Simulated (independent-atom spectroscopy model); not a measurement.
# Pb₂O: ion backscattering

Material: Pb₂O, density 9.18 g/cm³ (from a cell in the Crystallography Open Database). Simulated ion backscattering from a thin film (Rutherford cross sections with L'Ecuyer screening, mean atomic weights, no energy loss or resonances); ideal resolution, and atoms about as light as the ion give no peak.

Input settings:

```yaml
task: "rbs"
elements: ["Pb", "O"]
counts: [2, 1]
density: 9.18   # g/cm^3
ion: "Li"
ion_energy: 2.0   # MeV
scattering_angle: 170   # deg
```

Conditions: 2 MeV ⁷Li ions, scattering angle 170°.

```csv
energy (keV),assignment,relative intensity,kinematic factor,cross section (b/sr)
309,O,0.32,0.1544,0.124
1748,Pb,100.0,0.8742,19.3
```

Question: How do the shares of the listed intensity compare with the atomic fractions?

Answer: Pb: 99.7 % of the intensity, 66.7 % of the atoms; O: 0.3 % of the intensity, 33.3 % of the atoms. The Rutherford cross section grows roughly as Z².
